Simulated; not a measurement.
Data sheet: CoPtO2 (DFT)

CoPtO$_{2}$:
```yaml
crystal:
  lattice:
    - [1.40453, 0.81091, 5.90378]
    - [-1.40453, 0.81091, 5.90378]
    - [0.00000, -1.62181, 5.90378]
  atoms:
    - { symbol: Pt, position: [0.00000, 0.00000, 0.00000] }
    - { symbol: Co, position: [0.50000, 0.50000, 0.50000] }
    - { symbol: O, position: [0.11223, 0.11223, 0.11223] }
    - { symbol: O, position: [0.88777, 0.88777, 0.88777] }
```

Space group R-3m (No. 166); conventional cell a = b = 2.8091 Å, c = 17.7114 Å, α = β = 90.00°, γ = 120.00°.

Method: plane-wave PAW PBEsol. Geometry: relaxed at this level of theory. Other levels are named where they apply.

### Cell and energy

```json
{
 "volume_per_atom": "10.09 Å³",
 "density": "11.77 g/cm³",
 "Formation energy from the elements (no fitted shifts)": "-876 meV/atom"
}
```

### Electronic structure

```json
{
 "electronic_character": "metallic (no gap)",
 "Density of states at the Fermi level": "0.12 states/eV per atom (mean over ±0.08 eV)",
 "Gap with spin–orbit coupling": "none (metallic)"
}
```

### Magnetism

```json
{
  "magnetic_order": "non-magnetic (starting moments vanished)"
}
```

### Mechanics

```json
{
  "Bulk modulus (Birch–Murnaghan fit)": "259 GPa",
  "Pressure derivative B′": "4.9"
}
```

Symmetry was held in the PBEsol relaxation. The workflow began spin-polarised and lost its moments. The volume moved by -17 % from the start of the relaxation. No Hubbard U is applied. The compound may be a true metal, but semilocal functionals without U, or a wrong spin order, can also close a gap. The references are the lowest solids computed at this level, not always the standard phases (solids in place of the gases). Scalar-relativistic: spin–orbit coupling is off unless named, which matters more the heavier the elements.

Potentials: the later of the program's two PAW sets.
